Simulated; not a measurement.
Ta$_{2}$O$_{5}$ (space group C2)

```yaml
crystal:
  lattice:
    - [2.90417, -2.48909, 0.00000]
    - [2.90417, 2.48909, 0.00000]
    - [-2.54075, 0.00000, 5.09676]
  atoms:
    - { symbol: Ta, position: [0.23365, 0.15029, 0.29080] }
    - { symbol: Ta, position: [0.84971, 0.76635, 0.70920] }
    - { symbol: O, position: [0.63144, 0.23082, 0.65453] }
    - { symbol: O, position: [0.76918, 0.36856, 0.34547] }
    - { symbol: O, position: [0.24675, 0.10675, 0.95252] }
    - { symbol: O, position: [0.89325, 0.75325, 0.04748] }
    - { symbol: O, position: [0.26701, 0.73299, 0.50000] }
```

The atoms are displaced by Q × the pattern below (from a DFPT mode at Γ, largest move 1; Q in Å), at fixed cell.

| atom | x | y | z |
|---|---|---|---|
| Ta1 | 0.029 | -0.067 | -0.095 |
| Ta2 | -0.029 | -0.067 | 0.095 |
| O3 | -0.135 | -0.073 | -0.113 |
| O4 | 0.135 | -0.073 | 0.113 |
| O5 | 0.180 | 0.984 | 0.017 |
| O6 | -0.180 | 0.984 | -0.017 |
| O7 | 0.000 | -0.307 | 0.000 |

Method: LDA (plane waves to 420 eV, PAW, scalar-relativistic). k mesh 9×9×7 (Γ-centred), Fermi-Dirac smearing 0.05 eV. The energy includes the smearing's −TS. Spin-orbit coupling is left out, though Ta is heavy. Ta2O5 is run without spin polarisation. Ta2O5 was relaxed with its symmetry unable to fall, and the result is a saddle, not a minimum: DFPT gives imaginary phonons at the zone boundary (down to 190i cm⁻¹), though none at Γ. This structure of Ta2O5 comes from the Materials Project and wasn't matched to a measured cell, so whether it has been observed is unchecked. ΔE is measured from the undisplaced structure.

The scan covers Q from -0.280 to 0.280 Å in 13 points.

Problem. Is the energy the same for displacements of ±0.280 Å, and if not, which side lies higher?

Solution. Not even: the positive side lies higher at ±0.280 Å.

Problem. What is the energy change at Q = 0.280 Å?

Solution. 331 meV/cell.

Problem. What harmonic wavenumber does the curvature at Q = 0 give?

Solution. 232 cm⁻¹.

(For displaced atoms, the force is minus the slope of the energy, and its curvature is a force constant, which sets phonon frequencies.)
